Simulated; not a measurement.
# TiSiTe4 and its competing phases

All numbers below come from DFT PBE, scalar-relativistic, plane waves, PAW. All cells share a 420 eV cutoff and Γ-centred k meshes spaced at most about 0.3 Å⁻¹ (about 0.25 or finer for metals, 2π included). No spin polarisation.

The zero of energy is the elements' standard structures at the same level; no fitted shifts are applied.

These are static total energies at zero pressure. Weakly bound directions are ill-defined at this level, which has no dispersion term (TiTe2 P-3m1). These runs have no spin–orbit coupling, which can matter for Te. The reference form of Te is held partly by dispersion forces, which this level lacks.

The competitors are the elements and 16 reference phases of this chemical system (from databases or known types, among them SiTe, SiTe2, Ti2Te3, Ti3Si, Ti3Te, Ti3Te4, Ti5Si, Ti5Si3), relaxed at the same level; other known phases may be missing.

The candidate was reached from: NbVO4 type (Cmmm).

```xyz
6
Lattice="4.5467 -4.6485 0.0000 4.5467 4.6485 0.0000 0.0000 0.0000 4.0851" Properties=species:S:1:pos:R:3 pbc="T T T"
Ti    0.0000    0.0000    0.0000
Si    4.5467    0.0000    2.0425
Te    4.5467   -2.8071    2.0425
Te    4.5467    2.8071    2.0425
Te    2.7645    0.0000    0.0000
Te    6.3288    0.0000    0.0000
```

The lowest competing mixture at this composition:

```json
{"phase": "Si", "space group": "-", "source": "element", "share of atoms": "0.1667", "ΔE_f (eV/atom)": "-0.0007"}
{"phase": "Te", "space group": "-", "source": "element", "share of atoms": "0.3333", "ΔE_f (eV/atom)": "0.000"}
{"phase": "TiTe2", "space group": "P-3m1 (No. 164)", "source": "Materials Project", "share of atoms": "0.5000", "ΔE_f (eV/atom)": "-0.702"}
```

The lowest database cell of Si (-0.0007) lies slightly below the reference, hence the non-zero entry.

Q: What are the hull's energy here, the candidate's formation energy and its margin?

A: The hull lies at -0.351 eV/atom, the weighted sum of the last column. The candidate has -0.149 eV/atom, which is 0.20 eV/atom above it. The candidate matches no cell in the subsets of the Crystallography Open Database and the Materials Project at hand. A phase this far over the hull is unlikely to be made.
